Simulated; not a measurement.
Monolayer Au (flat honeycomb, P6/mmm in the vacuum cell, 2 atoms) under equal strain ε along x and y, atoms relaxed, the unnamed program at the PBE level (PAW). Strained cells keep size and symmetry, so buckling is not allowed; words on stability below refer to the unstrained layer.

```
ε (%)  tension xx (N/m)
-----  ----------------
-4                -3.88
-2                    ?
0                  0.00
2                  1.17
4                  2.00
```

Task: Fit the shown tensions and predict the withheld one.

Result: A parabola gives σ = -0.03 + 73.3ε + (-573)ε² N/m, whose slope estimates C11 + C12. At ε = -0.02 that is -1.73 N/m. The run itself gave -1.65 N/m.

The layer was typed in or built on a layer type; whether it exists free-standing was not checked. It is flat by the symmetry kept. The cell was relaxed with PBE under the symmetry of its start; whether a distortion lowers the energy is not shown. Scalar-relativistic: spin–orbit coupling is off unless named, which matters more the heavier the elements.

Potentials: the later of the program's two PAW sets.
